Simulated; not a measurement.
# Structures of LiNO3: which is lowest?

Plane-wave DFT with scalar-relativistic PAW potentials, cutoff 420 eV, Γ-centred meshes chosen by cell and gap, Gaussian smearing with energies taken to zero width. Every cell was relaxed (cell and atoms) in a run of its own, within the symmetry of its start. Functional: PBE.

Relaxed structures (starts from databases or built by putting these elements on another compound's sites):
A. P1, 5 atoms in the computed cell, a = 3.473 Å, b = 4.404 Å, c = 4.880 Å, α = 110.7°, β = 105.7°, γ = 102.5°; sites (symmetry × multiplicity) Li 1 × 1, N 1 × 1, O 1 × 1 + 1 × 1 + 1 × 1; start: built
B. R-3c, 10 atoms in the computed cell, a = 4.759 Å, c = 15.453 Å; sites (symmetry × multiplicity) Li -3. × 6, N 32 × 6, O .2 × 18; start: built
C. Amm2, 5 atoms in the computed cell, a = 2.694 Å, b = 5.015 Å, c = 8.203 Å; sites (symmetry × multiplicity) Li mm2 × 2, N mm2 × 2, O m.. × 4 + mm2 × 2; start: built

Rank them by energy. Could pressure change the order?

```csv
structure,group,E − E(lowest) (meV/atom),V (Å³/atom),gap on mesh (eV)
B,R-3c,0.0,10.10,3.08
A,P1,20.4,12.62,3.17
C,Amm2,481,11.08,0.91
```

B is lowest, 20 meV/atom under A. The lowest is also the densest of these, so pressure wouldn't bring one of the others in at first order. Other structures may lie lower than all of these, and vibrations aren't counted.

Run times: 4 timed runs behind this (PBE cell relaxation; inputs of 5 to 10 atoms) took 33 s to 3.5 min of wall time each, on one thread of Arm Neoverse V2. Launch command: `dft run input.yaml --threads 1 --pin off --max-ram 2560MiB --backend cpu --events-out ev --progress --plain --runs-dir out`. The hosts were shared, so the times are rough. The program was a development build.
